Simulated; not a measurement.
Gd2TeN2: settings compared

input.yaml:

```yaml
crystal:
  lattice:
    - [0.0, 4.06922674, 0.0]
    - [4.06922674, 0.0, 0.0]
    - [2.03461387, 2.03461387, -6.44637485]
  atoms:
    - { symbol: Te, position: [0.0, 0.0, 0.0] }
    - { symbol: "N", position: [0.25, 0.75, 0.5], spin: -0.5 }
    - { symbol: "N", position: [0.75, 0.25, 0.5], spin: -0.5 }
    - { symbol: Gd, position: [0.34045, 0.34045, 0.3191], spin: 6.9 }
    - { symbol: Gd, position: [0.65955, 0.65955, 0.6809], spin: 6.9 }
kpoints:
  mp_grid: { grid: [5, 5, 5], shift: [0, 0, 0] }
magnetization:
  spin_polarized: true
scf:
  occupations: { method: fermi_dirac }
hamiltonian:
  pseudopotentials: { kind: paw }
  xc: pbe
  hubbard:
    projectors: all-electron-ortho-atomic
    sites: [{ species: Gd, l: f, u_eff: 7.29 }]
basis:
  ecutwfc: 420
output:
  forces: true
  stress: true
  eigenvalues: true
  write_density: true
  write_potential: true
  elf: true
  volumetric_format: npy
```

Launch command:

```bash
dft run input.yaml --threads 1 --pin off --max-ram 2560MiB --backend cpu --events-out ev --progress --plain --runs-dir out
```

Origin of the cell: a known structure type with other elements, at an estimated volume, so it need not be a known compound.

The smearing width isn't typed, so it takes its default of 0.1 eV.

Output of this run (shortened):

```
Warning: crystal.lattice misses the space group found at crystal.symmetry.tolerance 1.0e-5 in a digit that the deck types, which is why this is a warning: making the lattice exact moves one o […]
Te: projections on atomic orbitals take those of the free atom [Kr] 4d10 5s2 5p4, of charge +0.00 (hamiltonian.pseudopotentials.projection_atoms); the dataset's partial waves leave at most 7. […]
N: projections on atomic orbitals take those of the free atom [He] 2s2 2p3, of charge +0.00 (hamiltonian.pseudopotentials.projection_atoms); the dataset's partial waves leave at most 9.3e-9 o […]
Gd: projections on atomic orbitals take those of the free atom [Kr 4d10] 4f7 5s2 5p6 5d1 6s2, of charge +0.00 (hamiltonian.pseudopotentials.projection_atoms); the dataset's partial waves leav […]
Pseudopotentials: kind: paw
Pseudopotential: Te, paw, valence charge 16, recommended cutoff 420 eV (normal), Te.paw
Pseudopotential: N, paw, valence charge 5, recommended cutoff 420 eV (normal), N.paw
Pseudopotential: Gd, paw, valence charge 18, recommended cutoff 420 eV (normal), Gd.paw
Functional definition: PBE
  exchange = pbe_x(kappa = kappa, mu = beta*pi^2/3)
  correlation = pbe_c(beta = beta)
Crystal: 5 atoms, lattice volume = 106.743 Å³
[… 13 lines left out …]
Initial density: superposition of atomic densities (chi_scale 0.1, normalization cell, long waves kept (reshape's long-wave potential 0.09 eV rms))
Starting moments: Σ|m| = 14.8 μB on 4 of 5 sites
Functional: x = pbe(κ = 0.804, μ = 0.219515), c = pbe(β = 0.066725)
SCF iter   1: F=—  HF=-26417.442395 eV  Δρ=4.95e-2  dr2=1.79e1  dr2_m=8.70e-1  M=13.755 μB ∫|m|=14.498 μB  defer=12
SCF iter   2: F=—  HF=-26416.392146 eV  Δρ=3.01e-2  dr2=5.08e0  dr2_m=4.11e-1  M=13.334 μB ∫|m|=14.794 μB  defer=81
SCF iter   3: F=—  HF=-26416.472153 eV  Δρ=1.40e-2  dr2=5.81e-1  dr2_m=6.93e-2  M=13.171 μB ∫|m|=14.993 μB  defer=82
SCF iter   4: F=—  HF=-26416.707603 eV  Δρ=3.28e-3  dr2=4.77e-2  dr2_m=2.08e-3  M=13.075 μB ∫|m|=15.105 μB  defer=83
SCF iter   5: F=—  HF=-26416.715829 eV  Δρ=2.33e-3  dr2=2.12e-2  dr2_m=1.82e-3  M=13.017 μB ∫|m|=15.164 μB  defer=110
[… 4 lines left out …]
SCF iter  10: F=—  HF=-26416.715035 eV  Δρ=3.16e-4  dr2=1.14e-4  dr2_m=5.76e-5  M=12.824 μB ∫|m|=15.366 μB  defer=120
SCF iter  11: F=—  HF=-26416.715154 eV  Δρ=9.48e-5  dr2=2.83e-5  dr2_m=4.46e-6  M=12.791 μB ∫|m|=15.400 μB  defer=120
SCF iter  12: F=—  HF=-26416.715160 eV  Δρ=3.04e-5  dr2=5.06e-6  dr2_m=1.12e-7  M=12.782 μB ∫|m|=15.410 μB  defer=120
SCF iter  13: F=—  HF=-26416.715160 eV  Δρ=8.46e-6  dr2=4.11e-7  dr2_m=1.73e-8  M=12.781 μB ∫|m|=15.411 μB  defer=120
SCF iter  14: F=-26416.715160 eV  HF=-26416.715160 eV  Δρ=3.28e-6  dr2=6.86e-8  dr2_m=8.97e-10  M=12.781 μB ∫|m|=15.411 μB
SCF 1 converged in 14 iterations: F = -26416.715160 eV  dr2 = 6.86e-8
SCF converged after 14 iterations
Magnetization: 12.7807 μB (37.3904 up, 24.6096 down)
Absolute magnetization: 15.4118 μB (∫|ρ↑−ρ↓|, with the PAW one-centre terms)
Spin contamination: 1.2272 ħ² per cell (⟨S²⟩ above its minimum at these occupations)
Per-site moments (μB) at R_I (Å): [(-0.148239, 1.459032), (-0.540266, 0.967359), (-0.540266, 0.967359), (6.866187, 0.967359), (6.866187, 0.967359)]
Free energy (F): -26416.715160 eV
Harris-Foulkes:  -26416.715160 eV  (|F-HF|=1.20e-8)
Internal energy: -26416.584812 eV  (E = F + TS)
E sigma→0 (E₀):  -26416.649986 eV
Entropy (-TS):   -0.130347 eV (-26.069 meV/atom)
Fermi energy:    10.404476 eV
--- Per-component energies (eV) ---
  E_band       = -316.341357
  E_kinetic    = 1244.511536
  E_local      = -5802.109735  (includes V_loc(G=0)·N_el)
  E_nonlocal   = 352.551277
  E_hartree    = 2661.685009
  E_xc         = -712.610963
  E_vxc        = -764.662346  (∫ρ·V_xc dr)
  E_hubbard    = 0.366191  (on-site DFT+U / exact-exchange correction)
  E_vhub       = -50.516969  (the Hubbard potential's part of the band-sum identity)
  E_paw        = -17810.606765  (= ΣΔE_a)
  E_vpaw       = -619.479042  (= ΣTr[D̂ρ^β])
  E_aug_tail   = -0.000019  (compensation charges beyond the density's cutoff)
  E_ewald      = -6350.371343
  E_smearing   = -0.130347  (= −TS)
[… 4 lines left out …]
  atom   2  N     -0.000000     0.000000     0.000000
  atom   3  N      0.000000    -0.000000    -0.000000
  atom   4  Gd     0.000000     0.000000    -1.029301
  atom   5  Gd    -0.000000    -0.000000     1.029301
  max |Σ_I F_I| component: 2.22e-16 eV/Å
--- Stress (GPa, compression-positive) ---
       -4.429341       0.000000      -0.000000
        0.000000      -4.429341      -0.000000
       -0.000000      -0.000000      -0.718126
  P = ⅓ Tr σ = -3.1923 GPa (-31.923 kbar)
Occupation matrices written to <dir>
```

The same input was run again with these changes:

1. `scf.mixing.preconditioner` default → local_kerker; `kpoints.mp_grid.shift` [0, 0, 0] → [0.5, 0.5, 0.5]
2. `accuracy` default → high; `basis.xc_grid` default → 2
3. `magnetization` { spin_polarized: true } → default (starts: off); typed moments: none
4. `magnetization` { spin_polarized: true } → { spin_polarized: true, initial_magnetization: 40 }; `scf.max_iter` default → 50; typed moments: N2 -0.5, N3 -0.5, Gd4 6.9, Gd5 6.9

```csv
run,end,SCF iterations,P (GPa),max force component (eV/Å),gap on mesh (eV),moment (μB),ΔE(σ→0) (meV/atom)
base,converged,14,-3.19,1.029,none,12.78,0
1,converged,13,-2.88,0.844,none,12.68,13.36
2,converged,18,-3.19,1.029,none,12.78,0.00
3,converged,27,-2.42,0.515,none,–,4660.71
4,converged,15,-3.19,1.029,none,12.78,0.00
```

Energies are compared only where functional, datasets, charge and starting cell are the same.

Not properties of the system: run 3 (too coarse or loose: spin switched off).

Caveats of the base run: no spin-orbit coupling, though heavy elements are present; one start, so the magnetic state may not be the lowest; the k mesh is coarse if the cell is a metal.

Run 1: the k mesh keeps only part of the crystal's symmetry.
Run 3: no spin polarisation, so a magnetic state may lie lower.
Run 4: typed moments were cut to what the open shells hold.

Time of the base run: 29 s of wall time on 1 CPU thread(s) of a shared host, from the program's own first density.
